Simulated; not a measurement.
Mg$_{2}$Ga$_{5}$ in space group I4/mmm (No. 139; Mg on 8h, Ga on 16n, Ga on 4e), PBE (plane waves, PAW), all energies at zero smearing, with the estimated change up to a 700 eV cutoff added, with one set of potentials and settings (totals compare only within such a set). Cell of 14 atoms (4 Mg, 10 Ga): -45527.123 eV.

```csv
element,reference phase,E (eV/atom)
Mg,"P6_3/mmc, 2 atoms in the cell",-1923.8026
Ga,"Cmce, 4 atoms in the cell",-3783.0209
```

Formation energy per atom, worked out: (-45527.123 − 4×(-1923.8026) − 10×(-3783.0209))/14 = -0.122 eV/atom (-12 kJ per mol of atoms), at 0 K, without zero-point energy or fitted corrections.

The first step of the workflow began from a Materials Project structure, measured or hypothetical; the Crystallography Open Database copy checked does not list it. Whether it is the stable phase at ambient conditions was not checked. The PBE relaxation kept the symmetry of its start; whether a distortion lowers the energy is not shown. The references are the lowest solids computed at this level, not always the standard phases.

Potentials: the later of the program's two PAW sets.
